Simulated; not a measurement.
WSe$_{2}$:
```
CELL_PARAMETERS angstrom
      3.30260     0.00000     0.00000
     -1.65130     2.86014     0.00000
      0.00000     0.00000    13.22737
ATOMIC_POSITIONS crystal
  W  0.33333 0.66667 0.25000
  W  0.66667 0.33333 0.75000
  Se 0.33333 0.66667 0.62423
  Se 0.66667 0.33333 0.12423
  Se 0.66667 0.33333 0.37577
  Se 0.33333 0.66667 0.87577
```

Relaxed with r²SCAN+D4.

Task: Give charges and volumes of the independent atoms from Bader basins, DFT-r²SCAN+D4 with PAW potentials.

Result: 

| atom | Bader charge (e) | Bader volume (Å³) |
|---|---|---|
| W1 | +1.18 | 14.2 |
| Se3 | -0.59 | 24.1 |

Space group P6_3/mmc. The r²SCAN+D4 relaxation kept the symmetry of its start; of distortions, only those at the zone centre were tested. No spin polarisation was allowed. Scalar-relativistic: spin–orbit coupling is off unless named, which matters more the heavier the elements.

Potentials: the later of the program's two PAW sets.
